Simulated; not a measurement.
TiB$_{2}$:
```yaml
crystal:
  lattice:
    - [-1.58206, 1.58206, 2.98113]
    - [1.58206, -1.58206, 2.98113]
    - [1.58206, 1.58206, -2.98113]
  atoms:
    - { symbol: Ti, position: [0.00000, 0.00000, 0.00000] }
    - { symbol: B, position: [0.36794, 0.36794, 0.00000] }
    - { symbol: B, position: [0.63206, 0.63206, 0.00000] }
```

Relaxed with PBEsol. Special points in fractions of this cell's reciprocal vectors: Γ (0.000, 0.000, 0.000); X (0.000, 0.000, 0.500); P (0.250, 0.250, 0.250); N (0.000, 0.500, 0.000); M (0.500, 0.500, -0.500); S (0.320, 0.680, -0.320); S0 (-0.320, 0.320, 0.320); R (-0.141, 0.141, 0.500); G (0.500, 0.500, -0.141).

List the band energies nearest the Fermi level at these points for plane-wave PAW PBEsol.

In eV from the Fermi level; about four levels below and three above (degenerate sets whole), none deeper than 8.9 eV; points with the same levels are listed once.

```json
[
 {"k": "Γ", "below": "-4.26 -0.51 -0.51 -0.13", "above": "2.02 2.33 2.33"},
 {"k": "X", "below": "-3.52 -1.94 -1.48 -0.49", "above": "1.22 3.35 4.56"},
 {"k": "P", "below": "-8.48 -3.93 -3.93 -3.28", "above": "0.51 0.55 0.55"},
 {"k": "N", "below": "-6.60 -2.60 -2.00 -1.75", "above": "1.59 2.04 3.30"},
 {"k": "M", "below": "-6.87 -0.94 -0.33 -0.33", "above": "0.45 2.25 2.29 2.29"},
 {"k": "S", "below": "-5.85 -4.83 -1.82 -0.74", "above": "2.13 2.51 2.58"},
 {"k": "R", "below": "-4.82 -3.92 -2.35 -1.11", "above": "0.39 1.41 3.18"}
]
```

Space group I4/mmm (MoSi2 or CaC2 type). The cell is a constructed one: a structure type filled with these elements; neither database checked (COD, Materials Project) lists it. It is not the phase usual at ambient conditions (space group No. 191). The cell was relaxed with PBEsol under the symmetry of its start; of distortions, only those at the zone centre were tested. No spin polarisation was allowed.

Potentials: the earlier of the program's two PAW sets. The files were generated under PBE; for other functionals the program regenerates the frozen cores, and for LDA and PBEsol the local potential too.
